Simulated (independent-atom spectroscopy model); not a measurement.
**X-ray reflectivity of Au / Ag / Be / CdTe / Al₂O₃**

Simulated: specular X-ray reflectivity by Parratt recursion with Névot-Croce roughness and Henke factors; no beam divergence or background; θ is the grazing angle of incidence, not 2θ. Photon energy 8047.8 eV; layers from the top.

```
layer  density (g/cm³)  thickness (nm)  roughness of its top (nm)
   Au            17.27            5.75                       0.75
   Ag             9.26            23.5                       0.76
   Be             1.73            3.22                       0.21
 CdTe             5.05            8.58                       0.26
Al₂O₃             3.95       substrate                       0.19
```

```csv
θ (°),log₁₀ R
0.07,-0.01
0.09,-0.02
0.11,-0.02
0.13,-0.02
0.15,-0.03
0.17,-0.03
0.19,-0.04
0.21,-0.04
0.23,-0.05
0.25,-0.05
0.27,-0.06
0.29,-0.07
0.31,-0.07
0.33,-0.08
0.35,-0.09
0.37,-0.11
0.39,-0.13
0.41,-0.16
0.43,-0.22
0.45,-0.29
0.47,-0.29
0.49,-0.36
0.51,-0.50
0.53,-0.59
0.55,-0.56
0.57,-0.57
0.59,-0.68
0.61,-0.89
0.63,-1.08
0.65,-1.08
0.67,-1.02
0.69,-1.06
0.71,-1.23
0.73,-1.55
0.75,-1.94
0.77,-1.89
0.79,-1.69
0.81,-1.67
0.83,-1.84
0.85,-2.29
```

The reflectivity stays below one half from 0.49° on. Away from its ends the grid shows 3 minima deeper than 0.02 in log₁₀ R, and log₁₀ R is -2.3 at 0.85°.
